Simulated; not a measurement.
Values for one crystal, relaxed and computed with plane-wave PAW PBEsol; other levels are named.

| Item | Value |
|---|---|
| Volume per atom | 11.44 Å³ |
| Electronic character | metallic (no gap) |
| Density of states at the Fermi level | 0.61 states/eV per atom (mean over ±0.08 eV) |
| Formation energy from the elements (no fitted shifts) | 0.35 eV/atom |

Task: Which compound is it?
A. GaN, CsCl type
B. Nb2N, anti-CdI2 type
C. MoN2, R3m (Mo on 3a, N on 3a, N on 3a)
D. Ge2Mo, Pnma (Ge on 4c, Mo on 4c, Ge on 4c)

Result: C, MoN2, R3m (Mo on 3a, N on 3a, N on 3a)

The start of the workflow was typed in or built on a structure type; neither database checked (COD, Materials Project) lists it. Its standing as an ambient phase is unchecked. The cell was relaxed with PBEsol under the symmetry of its start; its stability against distortions is not shown here. Magnetic state: ferromagnetic, the only order run, not a proven ground state. The cell computed holds one magnetic atom, so no antiferromagnetic order was within reach. Its formation energy is positive at this level, so the cell may be metastable or incomplete. No Hubbard U is applied. A crystal of weakly bound layers computed without a dispersion correction: the cell and the soft elastic constants depend strongly on that. The references are the lowest solids computed at this level, not always the standard phases (solids in place of the gases). Scalar-relativistic: spin–orbit coupling is off unless named, which matters more the heavier the elements.

Potentials: the later of the program's two PAW sets.
